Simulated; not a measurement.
Sb (A7 (α-As type), R-3m) at seven volumes, PBEsol in a plane-wave PAW code, shape and atoms relaxed at each. One row is withheld.

```tsv
V (Å³/atom)	P (GPa)
27.145	5.22
28.040	3.17
28.935	1.45
29.830	0.00
30.725	-1.18
31.620	?
32.514	-2.77
```

Question: Fit the shown pressures and predict the withheld one.

Answer: P = (3/2)B₀(x^(7/2) − x^(5/2))[1 + (3/4)(B′ − 4)(x − 1)] with x = (V₀/V)^(2/3). Least squares on the six rows gives V₀ = 29.840 Å³/atom, B₀ = 42.0 GPa, B′ = 5.89. At V = 31.620, x = 0.9621 and P = -2.05 GPa. The run itself gave -2.08 GPa.

Symmetry was held in the PBEsol relaxation; of distortions, only those at the zone centre were tested. Spin–orbit coupling is left out wherever it is not named.

Potentials: the earlier of the program's two PAW sets. The files were generated under PBE; for other functionals the program regenerates the frozen cores, and for LDA and PBEsol the local potential too.
